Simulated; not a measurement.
## rocksalt-structured AcAs

Level of theory: DFT, r²SCAN, scalar-relativistic, no spin polarisation; plane waves to 600 eV with PAW datasets, 10×10×10 k-mesh, Gaussian smearing of 0.05 eV. The datasets are the program's generated set soft_2.

```yaml
crystal:
  lattice:
    - [0.00000, 3.22124, 3.22124]
    - [3.22124, 0.00000, 3.22124]
    - [3.22124, 3.22124, 0.00000]
  atoms:
    - { symbol: Ac, position: [0.50000, 0.50000, 0.50000] }
    - { symbol: As, position: [0.00000, 0.00000, 0.00000] }
```

This is a trial structure made by placing the elements on a prototype's sites, so it needn't be the stable form.

The cell above was scaled in volume, its shape and atoms being fixed by the lattice's symmetry. Energies are counted from the cell above.

The cell is relaxed to zero pressure at this level.

| V (Å³/atom) | ΔE (meV/atom) | P (GPa) | gap on the mesh (eV) |
| --- | --- | --- | --- |
| 32.09 | 11.4 | 2.8 | 0.27 |
| 32.76 | 2.8 | 1.3 | 0.31 |
| 33.42 | 0.0 | 0.0 | 0.34 |
| 34.09 | 2.6 | -1.2 | 0.38 |
| 34.76 | 10.0 | -2.3 | 0.41 |
| 35.76 | 29.0 | -3.7 | 0.46 |

(1) What do the points give for the equilibrium volume, the bulk modulus and its pressure derivative (third-order Birch–Murnaghan)?

Answer:

(1) V0 = 33.42 Å³/atom, B0 = 64 GPa, B0′ = 4.2.

B0·V0 = 63.8 GPa × 33.42 Å³ = 13.32 eV/atom sets the scale: near the minimum ΔE ≈ ½ B0 V0 x², with x = V/V0 − 1, and a pressure of 0.6 GPa squeezes the volume by about 1 %. At the ends of the curve: x = −4.0 % predicts 10.7 meV/atom and the run gives 11.4; x = +7.0 % predicts 32.6 meV/atom and the run gives 29.0. Compression costs more and expansion less than the parabola says, since the crystal stiffens as it shrinks; B0′ measures that.

No spin–orbit coupling, a notable omission for heavy elements.

Cost: 6 of the runs behind this (r2SCAN single point; inputs of 2 atoms) took 9.2 to 35 s of wall time each (median 11 s), on 2 threads of Arm Neoverse V1. Launch command: `dft run input.yaml --threads 2 --pin off --max-ram 3072MiB --backend cpu --events-out ev --progress --plain --runs-dir out`. The hosts were shared with other jobs. The program was a development build.
